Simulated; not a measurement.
The relaxed structure here is a generated cell of NiO: the first start was made by placing the elements on the sites of a structure type, and the end was not matched to a known phase here, so it may be hypothetical. Known forms of NiO include space group No. 225.

A relaxed structure of NiO. Space group Pm-3m (No. 221), CsCl type. Computed with PBE (plane waves to 420 eV, PAW, scalar-relativistic).

```cif
data_NiO
_chemical_formula_sum 'Ni1 O1'
_space_group_name_H-M_alt 'Pm-3m'
_space_group_IT_number 221
_space_group_name_Hall '-P 4 2 3'
_cell_length_a 2.61325
_cell_length_b 2.61325
_cell_length_c 2.61325
_cell_angle_alpha 90.000
_cell_angle_beta 90.000
_cell_angle_gamma 90.000
loop_
_atom_site_label
_atom_site_type_symbol
_atom_site_symmetry_multiplicity
_atom_site_Wyckoff_symbol
_atom_site_fract_x
_atom_site_fract_y
_atom_site_fract_z
_atom_site_occupancy
Ni1 Ni 1 b 0.50000 0.50000 0.50000 1
O1 O 1 a 0.00000 0.00000 0.00000 1
```

Question: Give the band gap at the level PBE.

Answer: No gap: a half-metal at this level (one spin channel is gapped at the Fermi level).

Question: Predict the magnetic moment from PBE.

Answer: Net 0.98 μB/atom, ferromagnetic.

Spin state reached: ferromagnetic (net 0.98 μB/atom), from parallel starting moments; other spin orders were not run from this start. Real NiO is an antiferromagnetic insulator. No Hubbard U is applied. A magnetic insulating state can be missed without it.

The run could not lose the symmetry of its start, so the end can be a saddle point.

All atoms sit on sites fixed by symmetry, so only the cell could relax.
